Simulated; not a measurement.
With LDA (plane waves, PAW), CdI2 in the trigonal phase (P-3m1; Pearson symbol hP9) relaxes to a = 4.164 Å, c = 19.995 Å. Cd on 2d has 6 nearest neighbours from 2.94 Å (octahedral); Cd on 1a has 6 nearest neighbours from 2.94 Å (octahedral); I on 2d has 3 nearest neighbours from 2.94 Å (trigonal pyramidal); I on 2d has 3 nearest neighbours from 2.94 Å (trigonal pyramidal). Against the elements it lies at -0.54 eV/atom, with no fitted shifts.

The Kohn–Sham gap is 2.00 eV (indirect). HSE06 on the same cell gives 3.12 eV. Gap from LDA with spin–orbit coupling: 1.68 eV. Electrons at the band edge weigh 0.31, 0.53, 4.1 mₑ (principal values). The hole mass is 0.30, 1.7, 4.5 mₑ (principal values).

The bulk modulus is 18.0 GPa. Bader charges are Cd +0.69, I -0.35 e.

The first step of the workflow began from a Materials Project structure, measured or hypothetical; the Crystallography Open Database files this formula in space group No. 164, but the cells were not matched. Whether it is the stable phase at ambient conditions was not checked. Symmetry was held in the LDA relaxation; whether a distortion lowers the energy is not shown. A crystal of weakly bound layers computed without a dispersion correction: the cell and the soft elastic constants depend strongly on that. The references are the lowest solids computed at this level, not always the standard phases. Scalar-relativistic: spin–orbit coupling is off unless named, which matters more the heavier the elements.

Potentials: the later of the program's two PAW sets.
